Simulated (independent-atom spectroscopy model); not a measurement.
**Electron-excited X-ray lines of RbLiSO₄**

Material: RbLiSO₄, density 3.045 g/cm³ (from a DFT-relaxed cell). Calculated thin-foil intensities (RBEB ionisation, xraylib yields and rates) for an ideal detector. Only a fixed set of main lines is modelled (Kα, Kβ; from Sc Lℓ, Lη, Lα, Lβ1-4,6,15, Lγ1-3; from Gd Mα and Mβ, which are rough), and Siegbahn partners within 80 eV are merged at their weighted mean. Lines under 0.5 % are left out.

Conditions: 200 keV beam, spectrum up to 20 keV.

| energy (keV) | assignment | relative intensity |
| --- | --- | --- |
| 0.525 | O Kα1,2 | 100.0 |
| 1.482 | Rb Lℓ | 2.1 |
| 1.542 | Rb Lη | 0.78 |
| 1.694 | Rb Lα1,2 | 51.1 |
| 1.752 | Rb Lβ1 | 21.9 |
| 1.823 | Rb Lβ3,4 | 3.0 |
| 2.307 | S Kα1,2 | 45.3 |
| 2.464 | S Kβ1,3 | 2.8 |
| 13.375 | Rb Kα1,2 | 31.6 |
| 14.958 | Rb Kβ1,3 | 4.9 |
| 15.185 | Rb Kβ2 | 0.56 |

Task: How do the shares of the listed intensity compare with the atomic fractions?

Result: Rb: 43.9 % of the intensity, 14.3 % of the atoms; O: 37.9 % of the intensity, 57.1 % of the atoms; S: 18.2 % of the intensity, 14.3 % of the atoms. Ionisation cross sections and fluorescence yields differ from line to line. No peak is listed for Li (not excited, outside the range or under the cut).
